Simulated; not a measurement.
An input:

Input:
```yaml
crystal:
  lattice:
    - [0.0, 2.5435969972, 2.5435969972]
    - [2.5435969972, 0.0, 2.5435969972]
    - [2.5435969972, 2.5435969972, 0.0]
  atoms:
    - { symbol: Sn, position: [0.0, 0.0, 0.0] }
    - { symbol: C, position: [0.75, 0.75, 0.75] }
kpoints:
  mp_grid: { grid: [9, 9, 9] }
basis: { xc_grid: 2 }
hamiltonian:
  xc: pbe
  pseudopotentials: { kind: paw }
scf:
  occupations: { method: gaussian, width: 0.01 }
relax:
  f_tol: 0.01
  max_steps: 60
  cell: { stress_tol: 0.015 }
output: { eigenvalues: true }
```

### Question
How many symmetry operations and irreducible k-points will the run report?

### Answer
24 operations, 35 of 729 k-points.

### Question
With a cutoff of 420 eV, how many plane waves at Γ?

### Answer
645.

It took roughly 6 core-seconds on shared server cores.

Space group F-43m (zinc blende). The start of the workflow was typed in or built on a structure type; neither database checked (COD, Materials Project) lists it. Whether it is the stable phase at ambient conditions was not checked. The cell was relaxed with PBE under the symmetry of its start; its stability against distortions is not shown here. Its formation energy is positive at this level, so the cell may be metastable or incomplete. Scalar-relativistic: spin–orbit coupling is off unless named, which matters more the heavier the elements.

Potentials: the later of the program's two PAW sets.

The program is a plane-wave DFT code.
